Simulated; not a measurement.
Zr in space group P6/mmm (No. 191; Zr on 1b, Zr on 2c) at seven volumes, DFT-PBEsol with PAW potentials, shape and atoms relaxed at each. One row is withheld.

| V (Å³/atom) | P (GPa) |
|---|---|
| 20.205 | 11.29 |
| 20.871 | ? |
| 21.537 | 3.24 |
| 22.203 | -0.03 |
| 22.869 | -2.89 |
| 23.535 | -5.38 |
| 24.201 | -7.56 |

**Question.** Fit the shown pressures and predict the withheld one.

**Answer.** P = (3/2)B₀(x^(7/2) − x^(5/2))[1 + (3/4)(B′ − 4)(x − 1)] with x = (V₀/V)^(2/3). Least squares on the six rows gives V₀ = 22.196 Å³/atom, B₀ = 102 GPa, B′ = 3.52. At V = 20.871, x = 1.0419 and P = 6.99 GPa. The run itself gave 6.99 GPa.

This is a known high-pressure phase of the composition, the omega phase, computed here at fixed volumes from compression to tension, without thermal motion. The PBEsol relaxation kept the symmetry of its start; whether a distortion lowers the energy is not shown. The run is not spin-polarised.

Potentials: the later of the program's two PAW sets.
